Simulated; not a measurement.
Relaxed Rb$_{2}$NaSbF$_{6}$ (space group Fm-3m):

```
Rb2NaSbF6
1.0
    0.00000     4.34082     4.34082
    4.34082     0.00000     4.34082
    4.34082     4.34082     0.00000
Rb Na Sb F
2 1 1 6
Direct
  0.75000   0.75000   0.75000
  0.25000   0.25000   0.25000
  0.50000   0.50000   0.50000
  0.00000   0.00000   0.00000
  0.75097   0.24903   0.24903
  0.24903   0.75097   0.75097
  0.24903   0.75097   0.24903
  0.75097   0.24903   0.75097
  0.24903   0.24903   0.75097
  0.75097   0.75097   0.24903
```

The atoms move by Q₁u₁ + Q₂u₂, where u₁ and u₂ are phonon patterns at Γ with harmonic wavenumbers 68i cm⁻¹ and 68i cm⁻¹; the cell is fixed. The undisplaced cell, held in its symmetry, isn't the lowest point of the map.

```
atom                      u₁                      u₂
----  ----------------------  ----------------------
Rb1    (0.000, 0.000, 0.000)   (0.000, 0.000, 0.000)
Rb2    (0.000, 0.000, 0.000)   (0.000, 0.000, 0.000)
Na3    (0.000, 0.000, 0.000)   (0.000, 0.000, 0.000)
Sb4    (0.000, 0.000, 0.000)   (0.000, 0.000, 0.000)
F5     (0.000, 0.000, 0.000)  (0.000, 0.000, -1.000)
F6     (0.000, 0.000, 0.000)   (0.000, 0.000, 1.000)
F7    (0.000, 0.000, -1.000)   (0.000, 0.000, 0.000)
F8     (0.000, 0.000, 1.000)   (0.000, 0.000, 0.000)
F9     (0.000, 1.000, 0.000)   (1.000, 0.000, 0.000)
F10   (0.000, -1.000, 0.000)  (-1.000, 0.000, 0.000)
```

Method: LDA (plane waves to 420 eV, PAW, scalar-relativistic). k mesh 6×6×6 (Γ-centred), Fermi-Dirac smearing 0.05 eV. The energy includes the smearing's −TS. Rb2NaSbF6 was relaxed with its symmetry unable to fall. Spin-orbit coupling is left out, though Sb is heavy. This structure of Rb2NaSbF6 comes from the Materials Project and wasn't matched to a measured cell, so whether it has been observed is unchecked.

Changes of ΔE (meV/cell) from the point Q₁ = 0.000 Å, Q₂ = 0.000 Å when one coordinate moves alone (two changes are said to add if the coupling is within 5 % of the smaller one, nearly so within 20 %):

```
point                        change
---------------------------  ------
Q₁ = 0.000 Å, Q₂ = -0.594 Å  113.81
Q₁ = 0.000 Å, Q₂ = -0.396 Å  -30.56
Q₁ = 0.000 Å, Q₂ = -0.198 Å  -20.98
Q₁ = -0.594 Å, Q₂ = 0.000 Å  113.81
Q₁ = -0.396 Å, Q₂ = 0.000 Å  -30.56
Q₁ = -0.198 Å, Q₂ = 0.000 Å  -20.98
Q₁ = 0.198 Å, Q₂ = 0.000 Å   -20.98
Q₁ = 0.396 Å, Q₂ = 0.000 Å   -30.56
Q₁ = 0.594 Å, Q₂ = 0.000 Å   113.81
Q₁ = 0.000 Å, Q₂ = 0.198 Å   -20.98
Q₁ = 0.000 Å, Q₂ = 0.396 Å   -30.56
Q₁ = 0.000 Å, Q₂ = 0.594 Å   113.81
```

Problem. Do the two effects add at Q₁ = 0.396 Å, Q₂ = -0.198 Å? Give the computed change.

Solution. The sum of the single changes is -30.56 + (-20.98) = -51.54; the calculation gives -11.58, so the coupling contributes 39.96 (over 20 % of the smaller single change, not additive).

Problem. Do the two effects add at Q₁ = 0.594 Å, Q₂ = 0.396 Å? Give the computed change.

Solution. The sum of the single changes is 113.81 + (-30.56) = 83.25; the calculation gives 463.43, so the coupling contributes 380.18 (over 20 % of the smaller single change, not additive).

Problem. What is the change at Q₁ = -0.594 Å, Q₂ = -0.198 Å, where both move, and how far is it from the sum?

Solution. The sum of the single changes is 113.81 + (-20.98) = 92.83; the calculation gives 184.77, so the coupling contributes 91.94 (over 20 % of the smaller single change, not additive).

(For displaced atoms, the force is minus the slope of the energy, and its curvature is a force constant, which sets phonon frequencies.)
